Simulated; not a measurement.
## 17O NMR of the central transition in BaCl2O8

Cell: a structure deposited in the COD, taken as it stands.

Space group Fddd:1 (No. 70); a = 7.2857, b = 11.6880, c = 14.3040 Å.

```
site  Wyckoff  site symmetry       x       y       z
  Ba       8b            222  0.5000  0.5000  0.5000
  Cl      16f            .2.  0.5000  0.8037  0.5000
  O7      32h              1  0.4675  0.7283  0.4221
 O15      32h              1  0.8443  0.3766  0.5162
```

One atom of each set is listed; the run and its k-mesh use a cell of 22 atoms with edges of 9.24, 8.03, 6.89 Å.

Computed with an electronic-structure code: DFT, PBE, plane waves and PAW, scalar-relativistic, 420 eV cutoff, Γ-centred 4×4×4 k-points, Fermi–Dirac smearing 0.02 eV.

17O has I = 5/2 and Q = -25.58 mb (Pyykkö 2018); at 23.5 T its Larmor frequency is ν₀ = 135.7 MHz. Only the quadrupole interaction is simulated: positions count from each site's isotropic chemical shift, and J coupling is left out, as are shift anisotropy and dipolar coupling, which fast spinning averages.

Task: Give C_Q, η, the quadrupolar product P_Q = |C_Q|(1 + η²/3)^½, the second-order isotropic shift and the breadth of the pattern (fast magic-angle spinning) for each O site.

Result: 

```json
{"site": "O7", "first shell": "1 Cl at 1.44 Å; also 2 Ba at 2.90–2.94 Å", "C_Q (MHz)": "-11.4", "η": "0.05", "P_Q (MHz)": "11.4", "δ_QIS (ppm)": "-42.1", "breadth (kHz)": "12.4"}
{"site": "O15", "first shell": "1 Cl at 1.44 Å; also 1 Ba at 2.90 Å", "C_Q (MHz)": "-11.7", "η": "0.11", "P_Q (MHz)": "11.7", "δ_QIS (ppm)": "-44.7", "breadth (kHz)": "13.4"}
```

δ_QIS = −(ν_Q²/30ν₀²)[I(I+1) − 3/4](1 + η²/3) × 10⁶ ppm with ν_Q = 3|C_Q|/[2I(2I−1)]; it falls as 1/B₀² in ppm, and the breadth as 1/B₀ in kHz.

At O7 and O15 V_zz points along its bond to Cl (within 3°) in each case.

The calculated pressure of 7 GPa (PBE) comes partly from the unrelaxed atoms: it is 2.5 GPa once they are relaxed in the same cell. The largest force is 1.9 eV/Å, so the atoms aren't at the calculated equilibrium and relaxing them would move these values.

Of two timed runs behind this (inputs of 22 atoms), the shorter needed 48 s of wall time and the longer 3.5 min, on 2 threads of Intel Xeon at 2.5 GHz (Skylake/Cascade Lake). Launch command: `dft run input.yaml --threads 2 --pin off --max-ram 5120MiB --backend cpu --events-out ev --progress --plain --runs-dir out`. The hosts were shared, and the program was a development build.
